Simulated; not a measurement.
Input file for the program:

Input:
```yaml
crystal:
  lattice:
    - [2.8402007827, 0.0, 0.0]
    - [-1.4201003913, 2.4596860297, 0.0]
    - [0.0, 0.0, 12.7046008352]
  atoms:
    - { symbol: Al, position: [0.6666666667, 0.3333333333, 0.25] }
    - { symbol: Al, position: [0.3333333333, 0.6666666667, 0.75] }
    - { symbol: Cr, position: [0.3333333333, 0.6666666667, 0.4157235666] }
    - { symbol: Cr, position: [0.6666666667, 0.3333333333, 0.5842764334] }
    - { symbol: Cr, position: [0.6666666667, 0.3333333333, 0.9157235666] }
    - { symbol: Cr, position: [0.3333333333, 0.6666666667, 0.0842764334] }
    - { symbol: C, position: [0.0, 0.0, 0.5] }
    - { symbol: C, position: [0.0, 0.0, 0.0] }
kpoints:
  mp_grid: { grid: [16, 16, 4] }
  band_path:
    path:
      - [[0.0, 0.0, 0.0], [0.5, 0.0, 0.0], [0.3333333333, 0.3333333333, 0.0], [0.0, 0.0, 0.0], [0.0, 0.0, 0.5], [0.5, 0.0, 0.5], [0.3333333333, 0.3333333333, 0.5], [0.0, 0.0, 0.5]]  # Γ-M-K-Γ-A-L-H-A
      - [[0.5, 0.0, 0.5], [0.5, 0.0, 0.0]]  # L-M
      - [[0.3333333333, 0.3333333333, 0.5], [0.3333333333, 0.3333333333, 0.0]]  # H-K
    npoints: 12
basis: { xc_grid: 2 }
hamiltonian:
  xc: pbe
  pseudopotentials: { paw: { folder: ./paw }, kind: paw }
scf:
  n_extra_bands: 16
  convergence: { dr2_threshold: 0.0000000001 }
  occupations: { method: gaussian, width: 0.05 }
checkpoint: { write: metal.run }
output:
  forces: true
  stress: true
  eigenvalues: true
  cutoff_correction: 700 eV
  dos:
    e_range: [-15.0, 12.0]
    de: 0.05
    nscf_kmesh: { grid: [25, 25, 5] }
    projected: { site_lists: { cell: [Al, C, Cr] } }
```

Output (shortened):

```
Pseudopotential: Al, paw, valence charge 3
Pseudopotential: Cr, paw, valence charge 14
Pseudopotential: C, paw, valence charge 4
Functional definition: PBE
Crystal: 8 atoms, lattice volume = 88.754 Å³
Basis set: ecut = 420 eV, 1759 PW (Γ), exchange–correlation on 40×40×180 points (8 copies of the dense FFT grid, shifted against one another)
Bands: 51, of which v1, the nominal top of the filled ones, is band 35 counted from 1 (34 counted from 0)
Symmetry: 24 space group operations
Space group: P63/mmc (ITA 194), of the structure as read, at distance tolerance 4.5e-5 Å
k-points: 90 of 1024
SCF iter   1: F=—  HF=-15101.792036 eV  |F-HF|=—  |Δ(HF+E_count)|=         —  Δρ=2.69e-1  dr2=7.40e1  ethr=3.10e-3  ⟨swp⟩=5.7  Hψ=16678  notcnv=0  defer=36
preconditioner: auto → Kerker (q_TF=auto, 2.622 Å⁻¹)
SCF iter   2: F=—  HF=-15091.753327 eV  |F-HF|=—  |Δ(HF+E_count)|=    1.00e1  Δρ=1.13e-1  dr2=1.38e1  ethr=3.10e-3  ⟨swp⟩=3.0  Hψ=9659  notcnv=0  defer=782
SCF iter   3: F=—  HF=-15089.357201 eV  |F-HF|=—  |Δ(HF+E_count)|=    2.40e0  Δρ=1.57e-2  dr2=1.83e-1  ethr=3.10e-3  ⟨swp⟩=2.2  Hψ=7579  notcnv=0  defer=782
SCF iter   4: F=—  HF=-15089.345422 eV  |F-HF|=—  |Δ(HF+E_count)|=   1.18e-2  Δρ=3.19e-3  dr2=6.64e-3  ethr=2.61e-4  ⟨swp⟩=2.2  Hψ=6468  notcnv=0  defer=789
SCF iter   5: F=—  HF=-15089.346664 eV  |F-HF|=—  |Δ(HF+E_count)|=   1.24e-3  Δρ=1.26e-3  dr2=8.71e-4  ethr=9.49e-6  ⟨swp⟩=2.0  Hψ=5262  notcnv=0  defer=789
SCF iter   6: F=—  HF=-15089.346438 eV  |F-HF|=—  |Δ(HF+E_count)|=   2.26e-4  Δρ=2.68e-4  dr2=1.24e-4  ethr=1.24e-6  ⟨swp⟩=3.0  Hψ=7234  notcnv=0  defer=789
SCF iter   7: F=—  HF=-15089.346433 eV  |F-HF|=—  |Δ(HF+E_count)|=   4.88e-6  Δρ=9.58e-5  dr2=2.26e-5  ethr=1.77e-7  ⟨swp⟩=2.0  Hψ=4358  notcnv=0  defer=789
SCF iter   8: F=—  HF=-15089.346385 eV  |F-HF|=—  |Δ(HF+E_count)|=   4.86e-5  Δρ=4.48e-5  dr2=3.58e-6  ethr=3.23e-8  ⟨swp⟩=1.9  Hψ=4445  notcnv=0  defer=789
SCF iter  11: F=-15089.346384 eV  HF=-15089.346384 eV  |F-HF|=5.09e-11  |Δ(HF+E_count)|=  5.55e-10  Δρ=3.19e-7  dr2=6.52e-11  ethr=1.00e-12  ⟨swp⟩=9.3  Hψ=22778  notcnv=0
SCF 1 converged in 11 iterations: F = -15089.346384 eV  dr2 = 6.52e-11
NSCF: frozen V_eff on 111 k-points
NSCF: frozen V_eff on 195 k-points
SCF converged after 11 iterations
Free energy (F): -15089.346384 eV
Harris-Foulkes:  -15089.346384 eV  (|F-HF|=5.09e-11)
Internal energy: -15089.339559 eV  (E = F + TS)
E sigma→0 (E₀):  -15089.342972 eV
Entropy (-TS):   -0.006825 eV (-0.853 meV/atom)
Estimated correction to a cutoff of 700 eV: -0.021995 eV
Fermi energy:    14.815981 eV
--- Per-component energies (eV) ---
  E_band       = -739.365706
  E_kinetic    = 1439.107047
  E_local      = -8307.276301  (includes V_loc(G=0)·N_el)
  E_nonlocal   = 234.534514
  E_hartree    = 3883.019187
  E_xc         = -637.961643
  E_vxc        = -771.106341  (∫ρ·V_xc dr)
  E_paw        = -6012.954767  (= ΣΔE_a)
  E_vpaw       = -1100.667232  (= ΣTr[D̂ρ^β])
  E_aug_tail   = 0.003722  (compensation charges beyond the density's cutoff)
  E_ewald      = -5687.811319
  E_smearing   = -0.006825  (= −TS)
  E_closure    =  0.000000  (closes the sum)
  Σ components = -15089.346384   (vs F -15089.346384, Δ=0.00e0)
  [band-id]    e_kinetic+e_local+e_nonlocal+2·e_hartree+e_vxc+e_vpaw+e_augmentation_tail = -739.366217   (vs E_band -739.365706, Δ=-5.11e-4)
--- Forces (eV/Å), atoms counted from 1 ---
  atom   1  Al     0.00000000     0.00000000     0.00000000
  atom   2  Al     0.00000000     0.00000000     0.00000000
  atom   3  Cr     0.00000000     0.00000000    -0.00035934
  atom   4  Cr     0.00000000     0.00000000     0.00035934
  atom   5  Cr     0.00000000     0.00000000    -0.00035934
  atom   6  Cr     0.00000000     0.00000000     0.00035934
  atom   7  C      0.00000000     0.00000000     0.00000000
  atom   8  C      0.00000000     0.00000000     0.00000000
  max |Σ_I F_I| component: 6.94e-17 eV/Å
--- Stress (GPa, compression-positive) ---
        0.005865       0.000000       0.000000
        0.000000       0.005865       0.000000
        0.000000       0.000000       0.002411
  P = ⅓ Tr σ = 0.0047 GPa (0.047 kbar)
--- Band table (eV; the first three rows and the last of 90) ---
  k-point 0: bands = ["-57.0887", "-57.0886", "-57.0355", "-57.0355", "-28.5579", "-28.5566", "-28.3450", "-28.3450", "-28.3450", "-28.3450", "-28.3056", "-28.3056", "-28.3056", "-28.3056", "-28.2633", "-28.2619", "1.3800", "1.4709", "5.2400", "5.9574", …
  k-point 1: bands = ["-57.0886", "-57.0886", "-57.0355", "-57.0355", "-28.5577", "-28.5568", "-28.3450", "-28.3450", "-28.3450", "-28.3450", "-28.3056", "-28.3056", "-28.3056", "-28.3056", "-28.2631", "-28.2621", "1.3927", "1.4569", "5.3208", "5.8124", …
  k-point 2: bands = ["-57.0886", "-57.0886", "-57.0355", "-57.0355", "-28.5572", "-28.5572", "-28.3450", "-28.3450", "-28.3450", "-28.3450", "-28.3056", "-28.3056", "-28.3056", "-28.3056", "-28.2626", "-28.2626", "1.4242", "1.4242", "5.5389", "5.5389", …
  k-point 89: bands = ["-57.0239", "-57.0239", "-57.0197", "-57.0197", "-28.5863", "-28.5863", "-28.5532", "-28.5532", "-28.5403", "-28.5403", "-28.4619", "-28.4619", "-28.3244", "-28.3244", "-28.3081", "-28.3081", "3.6652", "3.6652", "8.8780", "8.8780", …
```

Cost: roughly 80 core-seconds on shared cores.

Space group P6_3/mmc. The cell was relaxed with PBE under the symmetry of its start. No spin polarisation was allowed.

Potentials: the earlier of the program's two PAW sets.

The program is a plane-wave DFT code.
